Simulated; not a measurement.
Input:

NbSnSe:
```xyz
6
Lattice="3.8852 0.0000 0.0000 0.0000 3.8852 0.0000 0.0000 0.0000 7.9228" Properties=species:S:1:pos:R:3 pbc="T T T"
Nb     0.0000     1.9426     5.7267
Nb     1.9426     0.0000     2.1961
Sn     0.0000     0.0000     0.0000
Sn     1.9426     1.9426     0.0000
Se     1.9426     0.0000     4.9119
Se     0.0000     1.9426     3.0108
```

This is the PBEsol-relaxed structure.

### Question
All from plane-wave PAW PBEsol, unless another level is named. Predict the electronic character.

### Answer
metallic (no gap).

### Question
What about the formation energy from the elements (no fitted shifts)?

### Answer
-0.22 eV/atom.

### Question
And the density of states at the Fermi level?

### Answer
0.72 states/eV per atom (mean over ±0.08 eV).

### Question
Predict the gap with spin–orbit coupling.

### Answer
none (metallic).

Space group P4/nmm. The start of the workflow was typed in or built on a structure type; neither database checked (COD, Materials Project) lists it. Whether it is the stable phase at ambient conditions was not checked. The cell was relaxed with PBEsol under the symmetry of its start; its stability against distortions is not shown here. The workflow began spin-polarised and lost its moments. The volume moved by -19 % from the start of the relaxation. The references are the lowest solids computed at this level, not always the standard phases. Spin–orbit coupling is left out wherever it is not named.

Potentials: the earlier of the program's two PAW sets. The files were generated under PBE; for other functionals the program regenerates the frozen cores, and for LDA and PBEsol the local potential too.
